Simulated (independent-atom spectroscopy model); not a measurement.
X-ray reflectivity of ZnSe / GaP / Si

Simulated: specular X-ray reflectivity by Parratt recursion with Névot-Croce roughness and Henke factors; no beam divergence or background; θ is the grazing angle of incidence, not 2θ. Photon energy 17479.3 eV; layers from the top.

| layer | density (g/cm³) | thickness (nm) | roughness of its top (nm) |
| --- | --- | --- | --- |
| ZnSe | 5.23 | 24.4 | 0.36 |
| GaP | 3.97 | 40.8 | 0.94 |
| Si | 2.33 | substrate | 0.8 |

(θ (°), log₁₀ R): (0.060, -0.02), (0.070, -0.03), (0.080, -0.03), (0.090, -0.04), (0.100, -0.05), (0.110, -0.06), (0.120, -0.08), (0.130, -0.11), (0.140, -0.19), (0.150, -0.43), (0.160, -0.87), (0.170, -1.12), (0.180, -1.24), (0.190, -1.17), (0.200, -1.38), (0.210, -1.76), (0.220, -1.76), (0.230, -2.11), (0.240, -1.77), (0.250, -1.90), (0.260, -2.08), (0.270, -2.02), (0.280, -2.46), (0.290, -2.47), (0.300, -2.37), (0.310, -2.60), (0.320, -2.37), (0.330, -2.42), (0.340, -2.77), (0.350, -2.68), (0.360, -2.84), (0.370, -3.10), (0.380, -2.79), (0.390, -2.88), (0.400, -3.01), (0.410, -2.86), (0.420, -3.06), (0.430, -3.33), (0.440, -3.16), (0.450, -3.33)

The reflectivity stays below one half from 0.15° on. Away from its ends the grid shows 9 minima deeper than 0.02 in log₁₀ R, and log₁₀ R is -3.3 at 0.45°. Above the critical angle this step would barely resolve the fastest fringes.
